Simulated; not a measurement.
Problem. Free-standing sheets of As, P2/m layer and FGe, capped honeycomb (chair)-type layer are relaxed with the unnamed program at the r²SCAN+D4 level (PAW). Aligned at the vacuum level, what band offsets and what type of junction result?

Solution. As: VBM -5.12, CBM -4.89 eV; FGe: VBM -7.22, CBM -6.84 eV. Valence offset 2.10 eV (As higher), conduction offset 1.96 eV (FGe lower): type III (broken gap).

Natural alignment of Kohn–Sham levels: no interface dipole, strain or quasiparticle shift.

All cells were relaxed under the symmetry of their starts (and spin orders); stability against distortions was not tested throughout. Scalar-relativistic: spin–orbit coupling is off unless named, which matters more the heavier the elements. Constructed layers (a layer type filled with these elements): As, P2/m layer; FGe, capped honeycomb (chair)-type layer.

Potentials: the later of the program's two PAW sets.
